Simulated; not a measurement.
CdTe (zinc blende, space group No. 216) at seven volumes, r²SCAN in a plane-wave PAW code, scaled uniformly. One row is withheld.

```csv
V (Å³/atom),P (GPa),gap on the k-mesh (eV)
32.080,4.73,1.47
33.137,2.88,1.37
34.195,1.32,1.26
35.252,0.00,1.16
36.310,?,?
37.368,-2.05,0.98
38.425,-2.84,0.89
```

Task: Fit the shown pressures and predict the withheld one.

Result: P = (3/2)B₀(x^(7/2) − x^(5/2))[1 + (3/4)(B′ − 4)(x − 1)] with x = (V₀/V)^(2/3). Least squares on the six rows gives V₀ = 35.254 Å³/atom, B₀ = 40.3 GPa, B′ = 4.64. At V = 36.310, x = 0.9805 and P = -1.11 GPa. The run itself gave -1.11 GPa.

Task: Do the same for the gap.

Result: A parabola in y = ln(V/V₀) gives E_g = 1.16 + (-3.2)y + (1)y² eV; at y = 0.0295 that is 1.07 eV. The run gave 1.07 eV.

Space group F-43m (zinc blende). Symmetry was held in the r²SCAN relaxation; of distortions, only those at the zone centre were tested. Scalar-relativistic: spin–orbit coupling is off unless named, which matters more the heavier the elements.

Potentials: the later of the program's two PAW sets.
